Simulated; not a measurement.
Li$_{3}$In$_{2}$:
```
CELL_PARAMETERS angstrom
      2.38568     1.37737     4.88657
     -2.38568     1.37737     4.88657
      0.00000    -2.75474     4.88657
ATOMIC_POSITIONS crystal
  Li 0.59565 0.59565 0.59565
  Li 0.40435 0.40435 0.40435
  Li 0.00000 0.00000 0.00000
  In 0.20841 0.20841 0.20841
  In 0.79159 0.79159 0.79159
```

This is the PBE-relaxed structure.

**Question.** All from plane-wave PAW PBE, unless another level is named. Estimate the formation energy from the elements (no fitted shifts).

**Answer.** -30 kJ/mol of atoms.

**Question.** What about the density of states at the Fermi level?

**Answer.** 0.22 states/eV per atom (mean over ±0.08 eV).

**Question.** Give the gap with spin–orbit coupling.

**Answer.** none (metallic).

Space group R-3m. The workflow started from a Materials Project entry (that database holds measured and hypothetical structures alike); the Crystallography Open Database files this formula in space group No. 166, but the cells were not matched. Its standing as an ambient phase is unchecked. Symmetry was held in the PBE relaxation; of distortions, only those at the zone centre were tested. The references are the lowest solids computed at this level, not always the standard phases. Spin–orbit coupling is left out wherever it is not named.

Potentials: the later of the program's two PAW sets.
